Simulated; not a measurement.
BaTe (rock salt, Fm-3m), plane-wave PAW PBE, all energies at zero smearing, with the estimated change up to a 700 eV cutoff added, with one set of potentials and settings (totals compare only within such a set). Cell of 2 atoms (1 Ba, 1 Te): -12933.139 eV.

| element | reference phase | E (eV/atom) |
|---|---|---|
| Ba | Im-3m, 1 atoms in the cell | -5949.5401 |
| Te | P3_221, 3 atoms in the cell | -6979.9590 |

Formation energy per atom, worked out: (-12933.139 − 1×(-5949.5401) − 1×(-6979.9590))/2 = -1.820 eV/atom (-176 kJ per mol of atoms), at 0 K, without zero-point energy or fitted corrections.

The cell was relaxed with PBE under the symmetry of its start; of distortions, only those at the zone centre were tested. The references are the lowest solids computed at this level, not always the standard phases. Scalar-relativistic: spin–orbit coupling is off unless named, which matters more the heavier the elements.

Potentials: the later of the program's two PAW sets.
